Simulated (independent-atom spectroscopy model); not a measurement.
Electron backscattering and penetration of PrCdCu

Material: PrCdCu, density 7.754 g/cm³ (from a DFT-relaxed cell). Monte Carlo simulation with 6000 electron tracks, free-atom Dirac elastic cross sections and the Joy-Luo stopping power; no straggling, secondaries or channelling.

Input settings:

```yaml
task: "sem"
elements: ["Pr", "Cd", "Cu"]
counts: [1, 1, 1]
density: 7.754   # g/cm^3
beam_energy: [7, 15, 20]   # keV
tilt: 30   # deg
```

Beam tilt 30° from the normal.

```tsv
beam (keV)	backscatter coefficient	mean exit energy / beam energy	depth holding 99 % of tracks (nm)	median deposition depth (nm)	radius holding 90 % of exits (nm)
7	0.42	0.74	230	64	120
15	0.44	0.75	760	210	420
20	0.44	0.76	1200	340	670
```

Run: 1.1 s of CPU time on 1 thread of Intel(R) Xeon(R) Processor @ 2.60GHz (shared host), peak memory 0.87 GiB.
